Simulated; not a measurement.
SnS2:
```
SnS2
1.0
    3.66271     0.00000     0.00000
   -1.83135     3.17200     0.00000
    0.00000     0.00000     6.00770
Sn S
1 2
Direct
  0.00000   0.00000   0.00000
  0.33333   0.66667   0.24334
  0.66667   0.33333   0.75666
```

Relaxed with r²SCAN+D4. Special points in fractions of this cell's reciprocal vectors: Γ (0.000, 0.000, 0.000); M (0.500, 0.000, 0.000); K (0.333, 0.333, 0.000); A (0.000, 0.000, 0.500); L (0.500, 0.000, 0.500); H (0.333, 0.333, 0.500).

Task: List the band energies nearest the valence-band maximum at these points for r²SCAN+D4 in a plane-wave PAW code.

Result: In eV from the valence-band maximum; about four levels below and three above (degenerate sets whole), none deeper than 8.9 eV; points with the same levels are listed once.

| k | below | above |
|---|---|---|
| Γ | -0.64 -0.64 -0.32 -0.32 -0.01 | 2.43 4.19 5.88 5.88 |
| M | -2.58 -2.56 -0.84 -0.27 | 2.01 5.06 6.55 |
| K | -3.58 -3.58 -3.23 -1.22 -1.22 | 2.53 7.58 7.58 |
| A | -0.70 -0.70 -0.21 -0.21 | 3.45 4.27 5.67 5.67 |
| L | -2.43 -1.78 -0.64 -0.55 | 1.86 5.25 6.16 |
| H | -4.01 -4.01 -3.53 -0.34 -0.34 | 3.42 6.06 6.06 |

Space group P-3m1 (CdI2 type). The r²SCAN+D4 relaxation kept the symmetry of its start; of distortions, only those at the zone centre were tested. Spin–orbit coupling is left out wherever it is not named.

Potentials: the later of the program's two PAW sets.
